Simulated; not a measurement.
A starting guess for YGa2:

```xyz
3
Lattice="4.2170 0.0000 0.0000 -2.1085 3.6520 0.0000 0.0000 0.0000 4.1110" Properties=species:S:1:pos:R:3 pbc="T T T"
Ga     0.0000     2.4347     2.0555
Ga     2.1085     1.2173     2.0555
Y      0.0000     0.0000     0.0000
```

Task: What pressure does PBEsol (plane waves, PAW) find here?

Result: -3.3 GPa.

Task: Cell and atoms are relaxed under the start's symmetry. What changes?

Result: The volume shrinks by 4.2 % and the energy changes by -10 meV/atom; space group P6/mmm. Structure at the end of this first relaxation, on a coarse k-mesh:
```xyz
3
Lattice="4.1578 0.0000 0.0000 -2.0789 3.6007 0.0000 0.0000 0.0000 4.0512" Properties=species:S:1:pos:R:3 pbc="T T T"
Ga     0.0000     2.4005     2.0256
Ga     2.0789     1.2002     2.0256
Y      0.0000     0.0000     0.0000
```

The workflow started from an entry of the Crystallography Open Database (COD). Its standing as an ambient phase is unchecked. Symmetry was held in the PBEsol relaxation; whether a distortion lowers the energy is not shown. The run is not spin-polarised.

Potentials: the later of the program's two PAW sets.
